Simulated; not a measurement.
NaGa₄ in space group I4/mmm (No. 139; Na on 2a, Ga on 4d, Ga on 4e), DFT-PBE with PAW potentials, all energies at zero smearing, with the estimated change up to a 700 eV cutoff added, with one set of potentials and settings (totals compare only within such a set). Cell of 5 atoms (1 Na, 4 Ga): -16619.229 eV.

```json
[
 {"element": "Na", "reference phase": "P6_3/mmc, 2 atoms in the cell", "E (eV/atom)": "-1486.4171"},
 {"element": "Ga", "reference phase": "Cmce, 4 atoms in the cell", "E (eV/atom)": "-3783.0209"}
]
```

Formation energy per atom, worked out: (-16619.229 − 1×(-1486.4171) − 4×(-3783.0209))/5 = -0.146 eV/atom (-14 kJ per mol of atoms), at 0 K, without zero-point energy or fitted corrections.

The first step of the workflow began from a Materials Project structure, measured or hypothetical; the Crystallography Open Database files this formula in space group No. 139, but the cells were not matched. Its standing as an ambient phase is unchecked. The cell was relaxed with PBE under the symmetry of its start; its stability against distortions is not shown here. The references are the lowest solids computed at this level, not always the standard phases.

Potentials: the later of the program's two PAW sets.
